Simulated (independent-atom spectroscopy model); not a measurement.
YErAl₄: electron backscattering and penetration

Material: YErAl₄, density 5.071 g/cm³ (from a DFT-relaxed cell). Monte Carlo simulation with 6000 electron tracks, free-atom Dirac elastic cross sections and the Joy-Luo stopping power; no straggling, secondaries or channelling.

Beam tilt 0° from the normal.

| beam (keV) | backscatter coefficient | mean exit energy / beam energy | depth holding 99 % of tracks (nm) | median deposition depth (nm) | radius holding 90 % of exits (nm) |
| --- | --- | --- | --- | --- | --- |
| 3 | 0.33 | 0.70 | 100 | 30 | 47 |
| 10 | 0.34 | 0.72 | 620 | 190 | 310 |
| 50 | 0.36 | 0.72 | 8400 | 2500 | 4600 |

Run: 2.2 s of CPU time on 1 thread of Intel(R) Xeon(R) Processor @ 2.60GHz (shared host), peak memory 0.87 GiB.
